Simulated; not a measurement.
## HfTl2PbS4: gradients before and after relaxing the atoms

Start: a measured structure from the Crystallography Open Database (COD), atoms as given.

```cif
data_HfTl2PbS4
_symmetry_space_group_name_H-M 'C2/c'
_symmetry_Int_Tables_number 15
_cell_length_a 15.4695
_cell_length_b 8.2255
_cell_length_c 6.7103
_cell_angle_alpha 90.000
_cell_angle_beta 109.265
_cell_angle_gamma 90.000
loop_
_atom_site_label
_atom_site_type_symbol
_atom_site_symmetry_multiplicity
_atom_site_Wyckoff_symbol
_atom_site_fract_x
_atom_site_fract_y
_atom_site_fract_z
Hf Hf 4 e 0.5000 0.6209 0.2500
Tl Tl 8 f 0.7492 0.8745 0.2305
Pb Pb 4 e 0.5000 0.1232 0.2500
S9 S 8 f 0.5958 0.6019 0.0028
S13 S 8 f 0.6069 0.8365 0.4638
```

One atom of each set is listed; the run and its k-mesh use a cell of 16 atoms with edges of 8.76, 8.76, 6.71 Å.

All values are calculated (DFT, PBE, plane waves and PAW, scalar-relativistic, 420 eV cutoff, Γ-centred 4×4×5 k-points, Fermi–Dirac smearing 0.02 eV), not measured.

The largest force at the start is 0.077 eV/Å. Relaxing the ions at fixed cell moves them by 0.009 Å at most (atom 11, S) and 0.006 Å rms.

| site | moved (Å) | first shell before | first shell after | V_zz before (10²¹ V/m²) | η before |
| --- | --- | --- | --- | --- | --- |
| Hf | 0.002 | 6 S at 2.52–2.60 Å | 6 S at 2.53–2.61 Å | 1.96 | 0.22 |
| Tl | 0.005 | 6 S at 3.03–3.33 Å; also 1 Tl at 3.72 Å | 6 S at 3.03–3.33 Å; also 1 Tl at 3.72 Å | -7.13 | 0.98 |
| Pb | 0.001 | 6 S at 2.92–2.96 Å | 6 S at 2.93–2.96 Å | 5.27 | 0.36 |
| S9 | 0.009 | 2 Hf at 2.57–2.60 Å, 1 Pb at 2.92 Å, 3 Tl at 3.10–3.27 Å | 2 Hf at 2.57–2.61 Å, 1 Pb at 2.93 Å, 3 Tl at 3.10–3.27 Å | 3.28 | 0.27 |
| S13 | 0.007 | 1 Hf at 2.52 Å; also 2 Pb at 2.94–2.96 Å, 2 Tl at 3.03–3.11 Å | 1 Hf at 2.53 Å; also 2 Pb at 2.94–2.96 Å, 2 Tl at 3.03–3.10 Å | -3.31 | 0.60 |

Q: How do the gradients change?

A: 

| site | V_zz after | η after | change of V_zz |
| --- | --- | --- | --- |
| Hf | 1.81 | 0.32 | -0.15 |
| Tl | -7.04 | 0.96 | +0.09 |
| Pb | 5.09 | 0.32 | -0.18 |
| S9 | 3.22 | 0.27 | -0.06 |
| S13 | -3.27 | 0.61 | +0.04 |

The largest change of V_zz is on Pb, from 5.27 to 5.09. The whole tensor moves most on Hf, by 0.43 along its most changed direction. In per cent, |V_zz| changes by -8 on Hf, -1 on Tl, -3 on Pb, -2 to -1 on S (all sites that start above 0.5).

Spin–orbit coupling is left out, which by the program's warning shifts gradients at and beside heavy atoms such as Pb and Tl by some per cent, and by up to a factor of two.

Run times: of two timed runs behind this (inputs of 16 atoms), the shorter took 3.2 min of wall time and the longer 7.4 min, on one thread of Arm Neoverse N1. Launch command: `dft run input.yaml --threads 1 --pin off --max-ram 3072MiB --backend cpu --events-out ev --progress --plain --runs-dir out`. The hosts were shared, so the times are rough. The program was a development build.
